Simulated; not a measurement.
CS14 in space group R-3m (No. 166; S on 18f, S on 18h, C on 3b, S on 6c) under volume change, the unnamed program at the r²SCAN+D4 level (PAW), shape and atoms relaxed at each volume.

```
V (Å³/atom)  E − E(relaxed) (meV/atom)  P (GPa)  gap on the k-mesh (eV)
-----------  -------------------------  -------  ----------------------
23.528                             8.6     1.35                    2.54
24.304                             3.5     0.79                    2.55
25.080                             0.8     0.34                    2.56
25.855                             0.0     0.00                    2.58
26.631                             0.7    -0.26                    2.60
27.406                             2.4    -0.46                    2.63
28.182                             5.0    -0.60                    2.65
```

Q: What does a third-order Birch–Murnaghan fit give for V₀, B₀ and B′?

A: V₀ = 25.86 Å³/atom, B₀ = 10.0 GPa, B′ = 7.9.

Q: How does the gap respond to pressure near equilibrium?

A: dE_g/d ln V ≈ 0.7 eV, so dE_g/dP = −(dE_g/d ln V)/B₀ ≈ -66 meV/GPa (for the gap sampled on this mesh).

The workflow started from an entry of the Crystallography Open Database (COD). Whether it is the stable phase at ambient conditions was not checked. The r²SCAN+D4 relaxation kept the symmetry of its start; its stability against distortions is not shown here.

Potentials: the later of the program's two PAW sets.
